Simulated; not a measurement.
An unnamed-code run. Input:

Unnamed-code input:
```yaml
crystal:
  lattice:
    - [-2.927934361, 2.9318340557, 4.051703768]
    - [2.927934361, -2.9318340557, 4.051703768]
    - [2.927934361, 2.9318340557, -4.051703768]
  atoms:
    - { symbol: La, position: [0.75, 0.9800961681, 0.2300961681] }
    - { symbol: La, position: [0.25, 0.5199038319, 0.2699038319] }
    - { symbol: Hf, position: [0.015579496, 0.75, 0.765579496] }
    - { symbol: Hf, position: [0.484420504, 0.25, 0.734420504] }
    - { symbol: N, position: [0.3112447009, 0.5612447009, 0.75] }
    - { symbol: N, position: [0.1887552991, 0.9387552991, 0.25] }
    - { symbol: O, position: [0.75, 0.3963237933, 0.6463237933] }
    - { symbol: O, position: [0.25, 0.1036762067, 0.8536762067] }
    - { symbol: O, position: [0.8050312472, 0.5550312472, 0.25] }
    - { symbol: O, position: [0.6949687528, 0.9449687528, 0.75] }
kpoints:
  mp_grid: { grid: [7, 7, 7] }
hamiltonian:
  xc: r2scan
  pseudopotentials: { paw: { folder: ./paw }, kind: paw }
scf:
  occupations: { method: gaussian, width: 0.01 }
relax:
  f_tol: 0.002
  max_steps: 60
  cell: { stress_tol: 0.015 }
output: { eigenvalues: true }
```

Output (shortened):

```
Relaxation: its limit of steps is 60 (relax.max_steps)
Pseudopotentials: kind: paw
Pseudopotential: La, paw, valence charge 11
Pseudopotential: Hf, paw, valence charge 26
Pseudopotential: N, paw, valence charge 5
Pseudopotential: O, paw, valence charge 6
Functional definition: r2SCAN
Crystal: 10 atoms, lattice volume = 139.123 Å³
Basis set: ecut = 500 eV, 3551 PW (Γ), exchange–correlation on 180×180×180 points (64 copies of the dense FFT grid, shifted against one another)
Bands: 65, of which v1, the nominal top of the filled ones, is band 54 counted from 1 (53 counted from 0)
Symmetry: 4 space group operations
Space group: I212121 (ITA 24), of the structure as read, at distance tolerance 5.2e-5 Å
k-points: 64 of 343 (time reversal used)
PAW frozen core: La, regenerated for the run's functional
PAW frozen core: Hf, regenerated for the run's functional
PAW frozen core: N, regenerated for the run's functional
PAW frozen core: O, regenerated for the run's functional
Initial density: superposition of atomic densities (chi_scale 0.1, normalization cell, long waves kept (reshape's long-wave potential 0.01 eV rms))
Initial wavefunctions: pseudopotential atomic-orbital guess
Eigensolver: davidson
Functional: x = r2scan, c = r2scan; τ floored in thin density (d = 2e-4 eV/Å³)
all-band conjugate gradients solve this SCF's bands
SCF 1 converged in 11 iterations: F = -47061.942877 eV  dr2 = 5.13e-8
relax step   1: F+E_penalty+E_count = -47061.94287675 eV  Δ(F+E_penalty+E_count) = +0.000e0 eV  max|allowed force component| = 7.160e-3 eV/Å  Δτ_max = 0.0000 Å  P = +0.025 GPa  Ω = 139.123 Å³  (11 SCF iters, dr2 threshold 1.00e-7 eV, accepted)
density extrapolation: transplant  |δρ|_rms = 5.800e-2 e/Å³  SAD shift = 1.752e-3 e/Å³
Crystal: 10 atoms, lattice volume = 139.155 Å³
Initial density: handed on by an earlier stage of this run
Initial wavefunctions: those handed on with the density
SCF 2 converged in 5 iterations: F = -47061.942863 eV  dr2 = 2.98e-9
relax step   2: F+E_penalty+E_count = -47061.94286350 eV  Δ(F+E_penalty+E_count) = +1.325e-5 eV  max|allowed force component| = 5.161e-3 eV/Å  Δτ_max = 0.0005 Å  P = -0.022 GPa  Ω = 139.155 Å³  energy of the carried Pulay correction = -1.213e-5 eV  (5 SCF …
density extrapolation: transplant  |δρ|_rms = 5.799e-2 e/Å³  SAD shift = 7.477e-4 e/Å³
Crystal: 10 atoms, lattice volume = 139.139 Å³
SCF 3 converged in 8 iterations: F = -47061.942874 eV  dr2 = 1.92e-12
relax step   3: F+E_penalty+E_count = -47061.94287420 eV  Δ(F+E_penalty+E_count) = +2.549e-6 eV  max|allowed force component| = 1.636e-3 eV/Å  Δτ_max = 0.0002 Å  P = +0.001 GPa  Ω = 139.139 Å³  energy of the carried Pulay correction = -6.261e-6 eV  (8 SCF iters, accepted)
Crystal: 10 atoms, lattice volume = 139.139 Å³
Initial wavefunctions: pseudopotential atomic-orbital guess (no wavefunctions were taken with the density)
SCF 4 converged in 4 iterations: F = -47061.942879 eV  dr2 = 2.21e-12
relax step   4: F+E_penalty+E_count = -47061.94287853 eV  Δ(F+E_penalty+E_count) = -4.333e-6 eV  max|allowed force component| = 1.636e-3 eV/Å  Δτ_max = 0.0000 Å  P = +0.001 GPa  Ω = 139.139 Å³  stress off target by 5.30e-3 GPa  SCF on the basis re-selected at …
SCF converged after 4 iterations
Stability not checked: this state was not tested for a lower state beside it, because too few of the mixer's solves of this state at the end of the SCF gave a …
Free energy (F): -47061.942879 eV
Harris-Foulkes:  -47061.942879 eV  (|F-HF|=1.46e-11)
Internal energy: -47061.942879 eV  (E = F + TS)
E sigma→0 (E₀):  -47061.942879 eV
Fermi energy:    14.361556 eV
--- Per-component energies (eV) ---
  E_band       = -124.320548
  E_kinetic    = 2124.632652
  E_local      = -17490.937635  (includes V_loc(G=0)·N_el)
  E_nonlocal   = 569.829134
  E_hartree    = 8279.290500
  E_xc         = -1181.468533
  E_vxc        = -1458.878994  (∫ρ·V_xc dr)
  E_paw        = -27243.807500  (= ΣΔE_a)
  E_vpaw       = -507.211420  (= ΣTr[D̂ρ^β])
  E_aug_tail   = 0.001319  (compensation charges beyond the density's cutoff)
  E_vtau       = 79.663456  (kinetic-family band-sum trace: ∫τ·v_τ [+ j·A + Jᵃ·Aᵃ] dr)
  E_ewald      = -12120.075477
  E_core_change = 0.592660  (= ΣΔE_core)
  E_smearing   =  0.000000  (= −TS)
  E_closure    = 0.000000  (closes the sum)
  Σ components = -47061.942879   (vs F -47061.942879, Δ=0.00e0)
--- Forces (eV/Å), atoms counted from 1 ---
  atom   1  La     0.00039025     0.00000000     0.00000000
  atom   2  La    -0.00039025     0.00000000     0.00000000
  atom   3  Hf     0.00000000    -0.00163611     0.00000000
  atom   4  Hf     0.00000000     0.00163611     0.00000000
  atom   5  N      0.00000000     0.00000000     0.00073170
  atom   6  N      0.00000000     0.00000000    -0.00073170
  atom   7  O      0.00029706     0.00000000     0.00000000
  atom   8  O     -0.00029706     0.00000000     0.00000000
  atom   9  O      0.00000000     0.00000000     0.00003585
  atom  10  O      0.00000000     0.00000000    -0.00003585
  max |Σ_I F_I| component: 8.67e-19 eV/Å
--- Stress (GPa, compression-positive) ---
        0.005301       0.000000       0.000000
        0.000000       0.000389       0.000000
        0.000000       0.000000      -0.003256
  P = ⅓ Tr σ = 0.0008 GPa (0.008 kbar)
  The stress holds the Pulay correction. Without it, at fixed plane waves, as pw.x and ABINIT print it: P = -0.0603 GPa
  The stress includes an estimate of the error left by incomplete SCF convergence (largest component  0.0000 GPa …
--- Band table (eV; the first three rows and the last of 64) ---
  k-point 0: bands = ["-49.3668", "-49.3644", "-19.1657", "-19.0602", "-17.6398", "-17.5326", "-17.5074", "-17.4809", "-17.4402", "-17.3994", "-6.0923", "-5.6633", "-5.6549", "-5.2207", "-2.9765", "-2.8221", "-2.4014", "-2.3912", "-2.1856", "-2.1186", …
  k-point 1: bands = ["-49.3667", "-49.3645", "-19.1622", "-19.0664", "-17.6411", "-17.5270", "-17.5000", "-17.4750", "-17.4486", "-17.4051", "-6.1127", "-5.7177", "-5.6568", "-5.2082", "-3.0104", "-2.8004", "-2.4529", "-2.2667", "-2.1790", "-2.0540", …
  k-point 2: bands = ["-49.3664", "-49.3648", "-19.1542", "-19.0807", "-17.6439", "-17.5253", "-17.4892", "-17.4749", "-17.4441", "-17.4100", "-6.2487", "-5.7359", "-5.6338", "-5.2292", "-3.0645", "-2.7414", "-2.4044", "-2.2195", "-2.1122", "-1.9249", …
  k-point 63: bands = ["-49.3657", "-49.3654", "-19.1513", "-19.0934", "-17.6295", "-17.5357", "-17.4865", "-17.4846", "-17.4393", "-17.3976", "-6.0820", "-6.0532", "-5.5988", "-5.1959", "-3.4178", "-2.4023", "-2.3808", "-2.3303", "-2.1376", "-1.8342", …
  band table: 65 of 65 bands, residual norms ≤ 1.0e-3 eV
--- Relaxed structure (3 steps of the walk, 2 accepted, 1 SCFs on fresh bases) ---
  F+E_penalty+E_count = -47061.94287853 eV   max|allowed force component| = 1.636e-3 eV/Å   (the final SCF, on the basis selected at the relaxed cell)
to start a new deck from the relaxed geometry:
  cell:  # Å, volume = 139.1392 Å³
    - [-2.9279979147463164, 2.932097572478724, 4.051729713842077]
    - [2.9279979147463164, -2.932097572478724, 4.051729713842077]
    - [2.9279979147463164, 2.932097572478724, -4.051729713842077]
  atoms:
    - { symbol: La, position: [0.7500000000000002, 0.9801150875449097, 0.23011508754490956] }
    - { symbol: La, position: [0.25000000000000006, 0.5198849124550906, 0.26988491245509055] }
    - { symbol: Hf, position: [0.015550640749289142, 0.75, 0.7655506407492891] }
    - { symbol: Hf, position: [0.48444935925071103, 0.25, 0.7344493592507111] }
    - { symbol: N, position: [0.3112286158535158, 0.5612286158535157, 0.75] }
    - { symbol: N, position: [0.18877138414648426, 0.9387713841464842, 0.24999999999999983] }
    - { symbol: O, position: [0.7500000000000001, 0.39633838153401135, 0.6463383815340115] }
    - { symbol: O, position: [0.25, 0.10366161846598873, 0.8536616184659886] }
    - { symbol: O, position: [0.805038729059564, 0.555038729059564, 0.25000000000000006] }
    - { symbol: O, position: [0.6949612709404362, 0.9449612709404362, 0.75] }
```

Cost: around 13 core-minutes (rough) on shared cores.

Space group I2_12_12_1. The start of the workflow was typed in or built on a structure type; neither database checked (COD, Materials Project) lists it. Its standing as an ambient phase is unchecked. The r²SCAN relaxation kept the symmetry of its start; its stability against distortions is not shown here. No spin polarisation was allowed. Spin–orbit coupling is left out wherever it is not named.

Potentials: the earlier of the program's two PAW sets. The files were generated under PBE; for other functionals the program regenerates the frozen cores, and for LDA and PBEsol the local potential too.

The unnamed code is a plane-wave DFT program.
